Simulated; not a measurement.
In PBEsol (plane waves, PAW), SiO2 in the tetragonal phase (P4_32_12; Si on 4a, O on 8b) relaxes to a = 5.031 Å, c = 7.014 Å. Si has 4 nearest neighbours from 1.62 Å (tetrahedral); O has 2 nearest neighbours from 1.62 Å (bent). Its formation energy from the elements is -2.81 eV/atom, with no fitted shifts.

The Kohn–Sham gap is 5.57 eV (direct). The valence maximum lies at Γ and the conduction minimum at Γ. HSE06 on the same cell gives 7.40 eV. The electron mass is 0.54 mₑ (isotropic). The hole mass is 1.6 along z (mₑ).

The bulk modulus is 13.1 GPa. The relaxed-ion elastic constants in GPa are C11 = 52.3, C12 = 3.0, C13 = -8.1, C33 = 43.8, C44 = 70.5, C66 = 26.1. The elastic constants imply a Debye temperature near 544 K. Perturbation theory gives ε∞ = 2.28 (xx = yy), 2.26 (zz). Born charges are Si +3.34, O -1.67 e.

The workflow started from a Materials Project entry (that database holds measured and hypothetical structures alike); the Crystallography Open Database files this formula in space group No. 96, but the cells were not matched. It is not the phase usual at ambient conditions (space group No. 92, 152, 154). The PBEsol relaxation kept the symmetry of its start; its stability against distortions is not shown here. The references are the lowest solids computed at this level, not always the standard phases (solids in place of the gases).

Potentials: the later of the program's two PAW sets.
